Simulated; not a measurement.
HfTe (CsCl type, space group No. 221), the unnamed program at the PBEsol level (PAW), all energies at zero smearing, with the estimated change up to a 700 eV cutoff added, with one set of potentials and settings (totals compare only within such a set). Cell of 2 atoms (1 Hf, 1 Te): -22501.664 eV.

```
element                reference phase  E (eV/atom)
-------  -----------------------------  -----------
Hf       P6_3/mmc, 2 atoms in the cell  -15598.8041
Te         P3_121, 3 atoms in the cell   -6901.6024
```

Formation energy per atom, worked out: (-22501.664 − 1×(-15598.8041) − 1×(-6901.6024))/2 = -0.629 eV/atom (-61 kJ per mol of atoms), at 0 K, without zero-point energy or fitted corrections.

Space group Pm-3m (CsCl type). A made-up cell: these elements were put on the sites of a structure type; neither database checked (COD, Materials Project) lists it. Whether it is the stable phase at ambient conditions was not checked. The cell was relaxed with PBEsol under the symmetry of its start; of distortions, only those at the zone centre were tested. The run is not spin-polarised. The references are the lowest solids computed at this level, not always the standard phases. Scalar-relativistic: spin–orbit coupling is off unless named, which matters more the heavier the elements.

Potentials: the earlier of the program's two PAW sets. The files were generated under PBE; for other functionals the program regenerates the frozen cores, and for LDA and PBEsol the local potential too.
